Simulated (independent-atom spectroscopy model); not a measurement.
X-ray reflectivity of TiN / B₄C / CdTe / Zr / Si

Model calculation of the specular X-ray reflectivity by Parratt recursion with Névot-Croce roughness and Henke factors; no beam divergence or background; θ is the grazing angle of incidence, not 2θ. Photon energy 17479.3 eV; layers from the top.

| layer | density (g/cm³) | thickness (nm) | roughness of its top (nm) |
| --- | --- | --- | --- |
| TiN | 4.45 | 1.87 | 0.29 |
| B₄C | 2.22 | 13.9 | 0.62 |
| CdTe | 5.8 | 16.4 | 0.87 |
| Zr | 6.01 | 2.55 | 0.33 |
| Si | 2.33 | substrate | 0.85 |

(θ (°), log₁₀ R): (0.060, -0.01), (0.070, -0.01), (0.080, -0.01), (0.090, -0.01), (0.100, -0.01), (0.110, -0.03), (0.120, -0.07), (0.130, -0.16), (0.140, -0.17), (0.150, -0.24), (0.160, -0.48), (0.170, -1.18), (0.180, -1.71), (0.190, -1.42), (0.200, -1.66), (0.210, -2.39), (0.220, -2.02), (0.230, -1.66), (0.240, -1.66), (0.250, -1.90), (0.260, -2.18), (0.270, -2.04), (0.280, -1.86), (0.290, -1.87), (0.300, -2.11), (0.310, -2.67), (0.320, -3.68), (0.330, -2.84), (0.340, -2.57), (0.350, -2.62), (0.360, -2.86), (0.370, -2.87), (0.380, -2.60), (0.390, -2.42), (0.400, -2.42), (0.410, -2.58), (0.420, -2.91), (0.430, -3.26), (0.440, -3.20), (0.450, -3.06)

The reflectivity stays below one half from 0.16° on. Away from its ends the grid shows 6 minima deeper than 0.02 in log₁₀ R, and log₁₀ R is -3.1 at 0.45°.
